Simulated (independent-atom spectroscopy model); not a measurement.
Ion backscattering of TbSiPt

Material: TbSiPt, density 11.448 g/cm³ (from a cell in the Crystallography Open Database). Simulated ion backscattering from a thin film (Rutherford cross sections with L'Ecuyer screening, mean atomic weights, no energy loss or resonances); ideal resolution, and atoms about as light as the ion give no peak.

Conditions: 0.2 MeV ¹H ions, scattering angle 150°.

```
energy (keV)  assignment  relative intensity  kinematic factor  cross section (b/sr)
       174.9          Si                 3.5            0.8747                  7.22
       195.3          Tb                70.8            0.9766                   147
       196.2          Pt               100.0            0.9809                   208
```

Task: How do the shares of the listed intensity compare with the atomic fractions?

Result: Pt: 57.4 % of the intensity, 33.3 % of the atoms; Tb: 40.6 % of the intensity, 33.3 % of the atoms; Si: 2.0 % of the intensity, 33.3 % of the atoms. The Rutherford cross section grows roughly as Z².
